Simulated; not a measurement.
# Calculated with an electronic-structure code: LiPS3, settings compared

input.yaml:

```yaml
crystal:
  lattice:
    - [5.49403891, 3.46254962, -0.12071756]
    - [5.45850085, -3.40617338, -0.02559204]
    - [3.80996614, 0.09130369, -5.3740972]
  atoms:
    - { symbol: Li, position: [0.258845, 0.740736, 0.002544] }
    - { symbol: Li, position: [0.740392, 0.293639, 0.992586] }
    - { symbol: P, position: [0.104733, 0.190249, 0.408038] }
    - { symbol: P, position: [0.836021, 0.841046, 0.590732] }
    - { symbol: S, position: [0.760145, 0.201839, 0.517745] }
    - { symbol: S, position: [0.208591, 0.751183, 0.514044] }
    - { symbol: S, position: [0.180952, 0.234474, 0.63703] }
    - { symbol: S, position: [0.820921, 0.771463, 0.320935] }
    - { symbol: S, position: [0.338809, 0.320075, 0.078224] }
    - { symbol: S, position: [0.665327, 0.702188, 0.945893] }
kpoints:
  mp_grid: { grid: [4, 4, 4], shift: [0.0, 0.5, 0.0] }
magnetization:
  spin_polarized: false
scf:
  occupations: { method: cold, width: 0.0267 }
hamiltonian:
  pseudopotentials: { kind: paw }
  xc: r2scan
basis:
  ecutwfc: 500
output:
  forces: true
  stress: true
  eigenvalues: true
```

The command:

```bash
dft run input.yaml --threads 1 --pin off --max-ram 2560MiB --backend cpu --events-out ev --progress --plain --runs-dir out
```

Origin of the cell: a known structure type with other elements, at an estimated volume, so it need not be a known compound.

Output of this run (shortened):

```
Pseudopotentials: kind: paw
Pseudopotential: Li, paw, valence charge 3, recommended cutoff 500 eV (meta_gga), Li.paw
Pseudopotential: P, paw, valence charge 5, recommended cutoff 500 eV (meta_gga), P.paw
Pseudopotential: S, paw, valence charge 6, recommended cutoff 500 eV (meta_gga), S.paw
Functional definition: r2SCAN
  exchange = r2scan_x(k0 = k0, k1 = k1, a1 = a1)
  correlation = r2scan_c
Crystal: 10 atoms, lattice volume = 200.190 Å³
Basis set: ecut = 500 eV, 5079 PW (Γ), exchange–correlation on 192×192×200 points (64 copies of the dense FFT grid, shifted against one another)
Bands: 36, of which v1, the nominal top of the filled ones, is band 26 counted from 1 (25 counted from 0)
Symmetry: 1 space group operations
[… 10 lines left out …]
Initial density: superposition of atomic densities (neutral atoms: chi_scale 0, normalization atom), corrected by the library's trained network
Functional: x = r2scan, c = r2scan; τ floored in thin density (d = 2e-4 eV/Å³)
SCF iter   1: F=—  HF=-7368.398874 eV  Δρ=5.49e-3  dr2=8.69e-2  dr2_τ=1.67e-1  defer=14
SCF iter   2: F=—  HF=-7368.504972 eV  S|Δr|=    0.00e0  Δρ=2.94e-3  dr2=1.12e-2  dr2_τ=6.81e-4  defer=98
SCF iter   3: F=—  HF=-7368.501647 eV  S|Δr|=    0.00e0  Δρ=1.07e-3  dr2=1.78e-3  dr2_τ=8.95e-5  defer=66
SCF iter   4: F=—  HF=-7368.501547 eV  S|Δr|=    0.00e0  Δρ=1.43e-4  dr2=5.66e-5  dr2_τ=5.35e-6  defer=66
SCF iter   5: F=—  HF=-7368.501483 eV  S|Δr|=    0.00e0  Δρ=4.18e-5  dr2=5.84e-6  dr2_τ=3.63e-7  defer=66
SCF iter   6: F=—  HF=-7368.501484 eV  S|Δr|=    0.00e0  Δρ=1.17e-5  dr2=4.92e-7  dr2_τ=3.21e-8  defer=66
SCF iter   7: F=-7368.501484 eV  HF=-7368.501484 eV  S|Δr|=    0.00e0  Δρ=4.07e-6  dr2=6.68e-8  dr2_τ=4.78e-9
SCF 1 converged in 7 iterations: F = -7368.501484 eV  dr2 = 6.68e-8
SCF converged after 7 iterations
Stability not checked: this state was not tested for a lower state beside it, because cold or Methfessel-Paxton smearing, or corrected tetrahedra, fill the levels in a way that the test cannot read (fill_not_monotonic; […]
Free energy (F): -7368.501484 eV
Harris-Foulkes:  -7368.501484 eV  (|F-HF|=3.68e-8)
Internal energy: -7368.501484 eV  (E = F + TS)
E sigma→0 (E₀):  -7368.501484 eV
Fermi energy:    4.850764 eV
--- Per-component energies (eV) ---
  E_band       = -280.118988
  E_kinetic    = 841.350405
  E_local      = -1400.779204  (includes V_loc(G=0)·N_el)
  E_nonlocal   = 168.767076
  E_hartree    = 444.509743
  E_xc         = -693.411720
  E_vxc        = -736.378150  (∫ρ·V_xc dr)
  E_paw        = -4852.189781  (= ΣΔE_a)
  E_vpaw       = -78.170818  (= ΣTr[D̂ρ^β])
  E_aug_tail   = -0.000194  (compensation charges beyond the density's cutoff)
  E_vtau       = 36.070582  (kinetic-family band-sum trace: ∫τ·v_τ [+ j·A + Jᵃ·Aᵃ] dr)
  E_ewald      = -1875.907525
  E_core_change = -0.840285  (= ΣΔE_core)
  E_smearing   = -0.000000  (= −TS)
  Σ components = -7368.501484   (vs F -7368.501484, Δ=0.00e0)
--- Forces (eV/Å), atoms counted from 1 ---
[… 5 lines left out …]
  atom   6  S      1.402009    -0.882363     0.663757
  atom   7  S      0.044777    -0.123095    -1.509041
  atom   8  S      0.641324    -1.000348    -0.926579
  atom   9  S     -1.103728    -0.285387     2.063213
  atom  10  S     -0.506298    -0.408534    -1.701301
  max |Σ_I F_I| component: 8.37e-5 eV/Å
--- Stress (GPa, compression-positive) ---
        5.999694       2.077845       2.823810
        2.077847       5.362028       0.765794
        2.823811       0.765789       6.295768
  P = ⅓ Tr σ = 5.8858 GPa (58.858 kbar)
```

The same input was run again with these changes:

1. `total_charge` default → -1; `scf.convergence.dr2_threshold` default → 1.0e-11; `scf.occupations.width` 0.0267 → default; `scf.occupations.method` cold → tetrahedron
2. `scf.occupations.method` cold → fermi_dirac; `scf.occupations.width` 0.0267 → 0.01
3. `scf.lower_state_search` default → light; `kpoints.mp_grid.grid` [4, 4, 4] → [2, 2, 2]
4. `crystal.atoms[0].symbol` Li → LIx; `scf.max_iter` default → 100

```
 run            end  SCF iterations  P (GPa)  max force component (eV/Å)  moment (μB)  ΔE(σ→0) (meV/atom)
base      converged               7     5.89                       4.244            –                   0
   1      converged              13        –                       4.514            –                   –
   2      converged               7     5.89                       4.244            –                0.00
   3      converged               7     5.84                       4.251            –               -4.54
   4  input refused               0        –                           –            –                   –
```

Energies are compared only where functional, datasets, charge and starting cell are the same.

Not properties of the system: run 3 (too coarse or loose: `kpoints.mp_grid.grid` = [2, 2, 2]).

Run 1: charged cell with a uniform background, whose pressure depends on convention; forces and stress under tetrahedra may miss the slope of the energy; no moments, though an odd count or open d shells may carry them.

Time of the base run: 25 s of wall time on 1 CPU thread(s) of a shared host, from the program's own first density.
